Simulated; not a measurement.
Total density of states per atom from the unnamed program at the PBEsol level (PAW), in 0.25 eV bins, energy from the Fermi level:

```
E (eV) | states/eV/atom
    -7.15 |  0.00
    -6.90 |  0.02
    -6.65 | # 0.04
    -6.40 | # 0.06
    -6.15 | # 0.08
    -5.90 | # 0.09
    -5.65 | ## 0.11
    -5.40 | ## 0.13
    -5.15 | ## 0.15
    -4.90 | ### 0.18
    -4.65 | ##### 0.35
    -4.40 | ####### 0.49
    -4.15 | ########## 0.64
    -3.90 | ############# 0.83
    -3.65 | ################## 1.19
    -3.40 | ######################### 1.61
    -3.15 | ####################### 1.47
    -2.90 | ################# 1.14
    -2.65 | ############# 0.84
    -2.40 | ################# 1.08
    -2.15 | ####################### 1.51
    -1.90 | ##################### 1.38
    -1.65 | #################### 1.30
    -1.40 | ################### 1.25
    -1.15 | ######################### 1.60
    -0.90 | ################### 1.27
    -0.65 | ################ 1.02
    -0.40 | ################# 1.14
    -0.15 | ################ 1.04
     0.10 | ######### 0.56
     0.35 | ######### 0.59
     0.60 | ################# 1.14
     0.85 | ################### 1.21
     1.10 | ############# 0.87
     1.35 | ########### 0.69
     1.60 | ########### 0.72
     1.85 | ############ 0.75
     2.10 | ############ 0.81
     2.35 | ############## 0.92
     2.60 | ################# 1.11
     2.85 | ############################## 1.96
     3.10 | ########################### 1.78
     3.35 | ##################### 1.40
     3.60 | ################### 1.24
     3.85 | ################### 1.22
     4.10 | ################ 1.02
     4.35 | ################ 1.07
     4.60 | ############# 0.84
     4.85 | ############### 0.98
```

Q: Pick the material that matches.
A) TaN, rock salt
B) AlPd, rock salt
C) GaP, rock salt
D) TaMo, rock salt

A: D, TaMo, rock salt. Within 0.5 eV of the Fermi level: Mo 4d 55 %, Ta 5d 37 %. Projections are on Löwdin-orthogonalised atomic valence shells; empty p or d shells of many metals are not among them.

Space group Fm-3m (rock salt). The start of the workflow was typed in or built on a structure type; neither database checked (COD, Materials Project) lists it. Whether it is the stable phase at ambient conditions was not checked. The PBEsol relaxation kept the symmetry of its start. At this level the phase is mechanically unstable. No spin polarisation was allowed. Its formation energy is positive at this level, so the cell may be metastable or incomplete. Spin–orbit coupling is left out wherever it is not named.

Potentials: the earlier of the program's two PAW sets. The files were generated under PBE; for other functionals the program regenerates the frozen cores, and for LDA and PBEsol the local potential too.
